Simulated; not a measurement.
ZnO (rock salt, Fm-3m) at seven volumes, plane-wave PAW r²SCAN, scaled uniformly. One row is withheld.

```json
[
 {"V (Å³/atom)": "8.841", "P (GPa)": "22.39", "gap on the k-mesh (eV)": "2.09"},
 {"V (Å³/atom)": "9.132", "P (GPa)": "13.67", "gap on the k-mesh (eV)": "1.91"},
 {"V (Å³/atom)": "9.423", "P (GPa)": "?", "gap on the k-mesh (eV)": "?"},
 {"V (Å³/atom)": "9.715", "P (GPa)": "0.00", "gap on the k-mesh (eV)": "1.59"},
 {"V (Å³/atom)": "10.006", "P (GPa)": "-5.34", "gap on the k-mesh (eV)": "1.45"},
 {"V (Å³/atom)": "10.298", "P (GPa)": "-9.89", "gap on the k-mesh (eV)": "1.31"},
 {"V (Å³/atom)": "10.589", "P (GPa)": "-13.74", "gap on the k-mesh (eV)": "1.18"}
]
```

Question: Fit the shown pressures and predict the withheld one.

Answer: P = (3/2)B₀(x^(7/2) − x^(5/2))[1 + (3/4)(B′ − 4)(x − 1)] with x = (V₀/V)^(2/3). Least squares on the six rows gives V₀ = 9.715 Å³/atom, B₀ = 193 GPa, B′ = 4.42. At V = 9.423, x = 1.0206 and P = 6.30 GPa. The run itself gave 6.28 GPa.

Question: Do the same for the gap.

Answer: A parabola in y = ln(V/V₀) gives E_g = 1.59 + (-5.0)y + (3)y² eV; at y = -0.0305 that is 1.75 eV. The run gave 1.75 eV.

This is a known high-pressure phase of the composition, relaxed here at zero pressure and then scaled to the other volumes, all without temperature. Symmetry was held in the r²SCAN relaxation; of distortions, only those at the zone centre were tested. The volume moved by 16 % from the start of the relaxation.

Potentials: the later of the program's two PAW sets.
